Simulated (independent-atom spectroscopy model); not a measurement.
k-ratios are calculated against notional pure-element standards by Monte Carlo with 8000 tracks; absorption is included, secondary fluorescence is not, and H to Be give no line.

Task: At 20 keV and take-off angle 40° a compound of density 4.409 g/cm³ gives the k-ratios Re Lα 0.559, Cl Kα 0.251. It holds only these elements. What is its simplest formula?

Result: The composition follows by iterating the matrix correction: ReCl₃, with mass fractions Re 63.6 %, Cl 36.4 %. The matrix corrections, mass fraction over k-ratio, are Re 1.14, Cl 1.45; the escaping fractions of the generated X-rays are Re 0.96, Cl 0.55.

Run: 0.74 s of CPU time on 1 thread of Intel(R) Xeon(R) Processor @ 2.60GHz (shared host), peak memory 0.87 GiB. The time includes the standards where they had not yet been cached.
